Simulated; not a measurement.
**Energy landscape near a Al3Ga structure**

The calculation used an electronic-structure code, DFT PBEsol, scalar-relativistic, plane waves, PAW.

Plane waves to 420 eV, a k mesh through Γ of 10×10×10 on the computed 4-atom cell and Gaussian smearing (0.10 eV); no spin polarisation.

Reference cell:

```
CELL_PARAMETERS angstrom
4.00279 0.00000 0.00000
0.00000 4.00279 0.00000
0.00000 0.00000 4.00279
ATOMIC_POSITIONS crystal
Al 0.50000 0.50000 0.00000
Al 0.00000 0.50000 0.50000
Al 0.50000 0.00000 0.50000
Ga 0.00000 0.00000 0.00000
```

Each variant moves atoms of this cell by the vectors given, if any (Å), and then applies a symmetric strain (tensor components, Cartesian axes). The reference cell isn't relaxed at this level. Energies are per atom at zero smearing, counted from the lowest variant. Pressure is positive in compression.

1. strain (xx yy zz yz xz xy, %) 3.99 3.99 3.99 0.00 0.00 0.00
2. no strain; moves: Al2 (0.041, -0.009, 0.080)
3. strain (xx yy zz yz xz xy, %) 2.95 2.95 2.95 0.00 0.00 0.00
4. strain (xx yy zz yz xz xy, %) 2.97 2.97 2.97 0.00 0.00 0.00
5. strain (xx yy zz yz xz xy, %) 4.13 4.13 -1.87 0.00 0.00 0.00; moves: Al1 (0.000, 0.000, -0.244); Al2 (0.000, 0.000, 0.039); Al3 (0.000, 0.000, 0.039); Ga4 (0.000, 0.000, 0.166)
6. strain (xx yy zz yz xz xy, %) -1.74 -1.74 -1.74 0.00 0.00 0.00
7. no strain; moves: Al2 (-0.016, -0.029, 0.030)

```
variant  ΔE (meV/atom) P (GPa) largest force (eV/Å) gap on mesh (eV) space group
      1              ?        ?                     ?                 ?            ?
      2            3.4     1.78                  0.40                 0           P1
      3           11.9    -4.08                  0.00                 0        Pm-3m
      4           12.1    -4.11                  0.00                 0        Pm-3m
      5           41.5    -1.24                  1.06                 0         P4mm
      6              ?        ?                     ?                 ?            ?
      7            0.0     1.67                  0.20                 0           P1
```

**Question.** Give the withheld rows.

**Answer.**
```
variant  ΔE (meV/atom) P (GPa) largest force (eV/Å) gap on mesh (eV) space group
      1           28.1    -5.58                  0.00                 0        Pm-3m
      6           18.5     6.40                  0.00                 0        Pm-3m
```

Time and hardware: 7 timed runs behind this (PBEsol single point; inputs of 4 atoms) took 6.7 s to 2 min of wall time each (median 8.4 s), on one thread (processor not recorded). The program was a development build.
